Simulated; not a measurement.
Polymorphs of Cl, each relaxed with the unnamed program at the PBE level (PAW):

A: molecular I2 type (Cmce), a = 7.9867 Å, b = 4.2934 Å, c = 8.3355 Å, α = β = γ = 90.00°

B: P6/mmm, a = b = 6.9988 Å, c = 2.3069 Å, α = β = 90.00°, γ = 120.00°

C: bcc (W type) (Im-3m), a = b = c = 3.4941 Å, α = β = γ = 90.00°

D: β-Sn type (I4_1/amd), a = b = 5.241 Å, c = 3.621 Å, α = β = γ = 90.00°

E: P6_3/mmc, a = 3.682 Å, b = 3.682 Å, c = 3.906 Å, α = 90.00°, β = 90.00°, γ = 120.00°

F: fcc (Cu type) (Fm-3m), a = 4.3915 Å, b = 4.3915 Å, c = 4.3915 Å, α = 90.00°, β = 90.00°, γ = 90.00°

### Question
Order them by energy per atom at 0 K (lowest first) at the level PBE.

### Answer
A (+0 meV/atom), B (+196 meV/atom), D (+703 meV/atom), E (+734 meV/atom), C (+870 meV/atom), F (+909 meV/atom)

### Question
Give each one's gap.

### Answer
A 2.30 eV; B no gap; C no gap; D no gap; E no gap; F no gap.

Constructed cells (a structure type filled with these elements, in neither database checked): B; C; D; E; F. Not the usual ambient phase: B; C; D; E; F. Relaxed far from the usual cell of the phase: A. Gas or liquid at ambient conditions: A; B; C; D; E; F. Weakly bound layers, chains or molecules computed without a dispersion correction, so cells and soft constants are ill determined: A; B. All cells were relaxed under the symmetry of their starts (and spin orders); stability against distortions was not tested throughout.

Energies hold the estimated change up to a 700 eV cutoff; steps of a few meV lie near the error of the meshes.

Potentials: the later of the program's two PAW sets.
